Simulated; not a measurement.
ZrO2 (P4_2/nmc) was relaxed and computed twice (plane waves, PAW), once with LDA and once with r²SCAN.

|  | run 1 | run 2 |
|---|---|---|
| cell | a = b = 3.5575 Å, c = 5.1132 Å, α = β = γ = 90.00° | a = b = 3.601 Å, c = 5.230 Å, α = β = γ = 90.00° |
| gap (eV) | 3.99 | 4.60 |
| ΔH_f (eV/atom) | -3.61 | -3.69 |
| B₀ by P(V) fit (GPa) | 203 | 179 |
| electron conductivity mass (mₑ) | 0.73 | 0.83 |

Question: Which run used which functional?

Answer: Run 1 is LDA, run 2 is r²SCAN.

Not the usual ambient phase: ZrO2, P4_2/nmc (Zr on 2a, O on 4d). All cells were relaxed under the symmetry of their starts (and spin orders); stability against distortions was not tested throughout. Rows with no word on spin ran without spin polarisation. Spin–orbit coupling is left out wherever it is not named.

Potentials: the earlier of the program's two PAW sets. The files were generated under PBE; for other functionals the program regenerates the frozen cores, and for LDA and PBEsol the local potential too.

The program is a plane-wave DFT code.

Formation energies count from the lowest solids of the elements computed at the same level, not from gases.
